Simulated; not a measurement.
TiCu in space group P4/nmm (No. 129; Ti on 2c, Cu on 2c) at seven volumes, the unnamed program at the PBE level (PAW), shape and atoms relaxed at each. One row is withheld.

| V (Å³/atom) | P (GPa) |
|---|---|
| 13.145 | 15.20 |
| 13.578 | 9.31 |
| 14.012 | 4.29 |
| 14.445 | 0.00 |
| 14.878 | ? |
| 15.312 | -6.77 |
| 15.745 | -9.41 |

Problem. Fit the shown pressures and predict the withheld one.

Solution. P = (3/2)B₀(x^(7/2) − x^(5/2))[1 + (3/4)(B′ − 4)(x − 1)] with x = (V₀/V)^(2/3). Least squares on the six rows gives V₀ = 14.446 Å³/atom, B₀ = 132 GPa, B′ = 4.29. At V = 14.878, x = 0.9805 and P = -3.65 GPa. The run itself gave -3.66 GPa.

The workflow started from a Materials Project entry (that database holds measured and hypothetical structures alike); the Crystallography Open Database files this formula in space group No. 129, but the cells were not matched. Its standing as an ambient phase is unchecked. The cell was relaxed with PBE under the symmetry of its start; of distortions, only those at the zone centre were tested. The run is not spin-polarised.

Potentials: the later of the program's two PAW sets.
